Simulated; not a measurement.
SnSe2: field gradients at two levels of theory

Cell: a structure deposited in the COD, its atoms then relaxed with PBE in this cell.

```cif
data_structure
_symmetry_space_group_name_H-M 'P 1'
_symmetry_Int_Tables_number 1
_cell_length_a 3.8110
_cell_length_b 3.8110
_cell_length_c 6.1360
_cell_angle_alpha 90.000
_cell_angle_beta 90.000
_cell_angle_gamma 120.000
_cell_volume 77.18
loop_
_atom_site_label
_atom_site_type_symbol
_atom_site_fract_x
_atom_site_fract_y
_atom_site_fract_z
_atom_site_occupancy
Sn1 Sn 0.00000 0.00000 0.00000 1
Se2 Se 0.33333 0.66667 0.26170 1
Se3 Se 0.66667 0.33333 0.73830 1
```

Sites (sets of like atoms) are named by element and the number of their first atom in this list.

First run. Level of theory: DFT, PBE, plane waves and PAW, scalar-relativistic, 420 eV cutoff, Γ-centred 13×13×7 k-points, Fermi–Dirac smearing 0.02 eV.

| site | atom | V_zz (10²¹ V/m²) | η |
| --- | --- | --- | --- |
| Sn | 1 | -0.18 | 0.00 |
| Se | 2 | -4.64 | 0.00 |

Second run. The same atoms and settings, except that the functional is PBEsol.

Task: What does the second run give?

Result: 

```csv
site,atom,V_zz,η,change of V_zz
Sn,1,-0.16,0.00,+0.02
Se,2,-4.57,0.00,+0.07
```

The largest change of V_zz is on Se, from -4.64 to -4.57. In per cent, |V_zz| changes by -1 on Se (all sites that start above 0.5).

Without spin–orbit coupling (the program notes it for Sn) the gradients can shift by some per cent, and by up to a factor of two, as the program warns.
For the second run: With a gap of 0.5 eV on this mesh, the gradients can still move by some per cent as the k-mesh gets denser.

Cost: of two timed runs behind this (inputs of 3 atoms), the shorter needed 20 s of wall time and the longer 67 s, on one thread of Arm Neoverse V2. Launch command: `dft run input.yaml --threads 1 --pin off --max-ram 3072MiB --backend cpu --events-out ev --progress --plain --runs-dir out`. The hosts were shared with other jobs. The program was a development build.
